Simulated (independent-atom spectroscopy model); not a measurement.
# X-ray reflectivity of InP / B₄C / Ta / Bi₂Se₃ / Si

Calculated: specular X-ray reflectivity by Parratt recursion with Névot-Croce roughness and Henke factors; no beam divergence or background; θ is the grazing angle of incidence, not 2θ. Photon energy 17479.3 eV; layers from the top.

| layer | density (g/cm³) | thickness (nm) | roughness of its top (nm) |
| --- | --- | --- | --- |
| InP | 4.67 | 10 | 0.54 |
| B₄C | 2.42 | 44.7 | 0.71 |
| Ta | 15.71 | 15.9 | 0.16 |
| Bi₂Se₃ | 5.91 | 15.9 | 0.63 |
| Si | 2.33 | substrate | 0.64 |

```
θ (°)  log₁₀ R
 0.06    -0.01
 0.07    -0.01
 0.08    -0.01
 0.09    -0.02
  0.1    -0.03
 0.11    -0.02
 0.12    -0.06
 0.13    -0.03
 0.14    -0.06
 0.15    -0.28
 0.16    -0.05
 0.17    -0.12
 0.18    -0.19
 0.19    -0.09
  0.2    -0.17
 0.21    -0.23
 0.22    -0.19
 0.23    -0.31
 0.24    -0.43
 0.25    -0.57
 0.26    -1.08
 0.27    -1.38
 0.28    -1.09
 0.29    -1.07
  0.3    -1.26
 0.31    -1.06
 0.32    -1.28
 0.33    -2.15
 0.34    -2.11
 0.35    -1.80
 0.36    -1.84
 0.37    -2.20
 0.38    -1.90
 0.39    -1.60
  0.4    -1.77
 0.41    -1.93
 0.42    -1.95
 0.43    -2.40
 0.44    -3.02
 0.45    -2.70
 0.46    -2.41
 0.47    -2.57
 0.48    -2.67
 0.49    -2.23
  0.5    -2.17
 0.51    -2.50
 0.52    -2.38
 0.53    -2.31
 0.54    -2.81
 0.55    -3.66
```

The reflectivity stays below one half from 0.23° on. Away from its ends the grid shows 11 minima deeper than 0.02 in log₁₀ R, and log₁₀ R is -3.7 at 0.55°. Above the critical angle this step would barely resolve the fastest fringes.
